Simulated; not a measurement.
ZrO:
```cif
data_O3Zr3
_chemical_formula_sum 'Zr3 O3'
_space_group_name_H-M_alt 'P-62m'
_space_group_IT_number 189
_space_group_name_Hall 'P -6 -2'
_cell_length_a 5.30788
_cell_length_b 5.30788
_cell_length_c 3.20244
_cell_angle_alpha 90.000
_cell_angle_beta 90.000
_cell_angle_gamma 120.000
loop_
_atom_site_label
_atom_site_type_symbol
_atom_site_symmetry_multiplicity
_atom_site_Wyckoff_symbol
_atom_site_fract_x
_atom_site_fract_y
_atom_site_fract_z
_atom_site_occupancy
Zr1 Zr 1 a 0.00000 0.00000 0.00000 1
Zr2 Zr 2 d 0.33333 0.66667 0.50000 1
O1 O 3 f 0.00000 0.40529 0.00000 1
```

This is the PBE-relaxed structure.

Question: All from DFT-PBE with PAW potentials, unless another level is named. Estimate the electronic character.

Answer: metallic (no gap).

Question: Predict the formation energy from the elements (no fitted shifts).

Answer: -2.63 eV/atom.

Question: Next, the density of states at the Fermi level?

Answer: 0.04 states/eV per atom (mean over ±0.08 eV).

The start of the workflow was typed in or built on a structure type; neither database checked (COD, Materials Project) lists it. COD files the formula under space group No. 225, so this cell is another polymorph or a model. Whether it is the stable phase at ambient conditions was not checked. The PBE relaxation kept the symmetry of its start; whether a distortion lowers the energy is not shown. No spin polarisation was allowed. A small band overlap can be real or an error of a semilocal functional. The references are the lowest solids computed at this level, not always the standard phases (solids in place of the gases). Scalar-relativistic: spin–orbit coupling is off unless named, which matters more the heavier the elements.

Potentials: the earlier of the program's two PAW sets.
